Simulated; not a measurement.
The cell whose phonons are given is a generated cell of P: the first start was made by placing the elements on the sites of a structure type, and the end was not matched to a known phase here, so it may be hypothetical. Known forms of P include space group No. 64.

Phonons of a relaxed structure of P by density-functional perturbation theory (low response-accuracy setting, no LO–TO term) at Γ and zone-boundary points with q components 0 or ½ of the primitive reciprocal vectors. All values below come from PBEsol (plane waves to 420 eV, PAW, scalar-relativistic). Γ-centred k-mesh 16×16×16, Fermi–Dirac smearing 0.05 eV. The values are rounded to 5 cm⁻¹; in metals and narrow-gap cells they move by 10 % and more with mesh and smearing.

```yaml
crystal:
  lattice:
    - [-1.71863, 1.71863, 2.43097]
    - [1.71863, -1.71863, 2.43097]
    - [1.71863, 1.71863, -2.43097]
  atoms:
    - { symbol: P, position: [0.73617, 0.73617, 0.00000] }
    - { symbol: P, position: [0.26383, 0.26383, 0.00000] }
```

Space group I4/mmm (No. 139).

```tsv
q	wavenumbers (cm⁻¹; i marks imaginary)
Γ	170i (×2), 0 (×3), 250
N (½, 0, 0)	230, 255, 275, 305, 325, 395
X (½, ½, 0)	180, 185, 205, 240, 250, 290
M (½, ½, ½)	170 (×2), 230 (×2), 255, 300
```

It is dynamically unstable: imaginary modes at Γ (170i cm⁻¹).

Following the mode at Γ (one member of a degenerate set): The pattern moves P by 1.00 (largest amplitude of each element, relative to the largest of all) and lowers the symmetry to C2/m (No. 12) in a cell of 2 atoms. On relaxation it does not go back: it reaches R-3m (No. 166), AFLOW prototype A_hR2_166_c (A7, as in As), 0.01 eV/atom below the parent; volume +4.6 %.

P is modelled in the trigonal space group R-3m, hexagonal axes (No. 166), Pearson symbol hR2. Lattice parameters: a = b = 3.4412 Å, c = 8.7908 Å, α = β = 90.00°, γ = 120.00°. P on 6c is coordinated by 3 P at 2.310 Å and 3 P at 2.648 Å (octahedral). (Neighbours: up to the widest gap in distance over summed covalent radii, below 1.35, at either atom.)
(The calculation used a cell of 2 atoms; values per cell refer to that cell.)

No spin polarisation in the result.
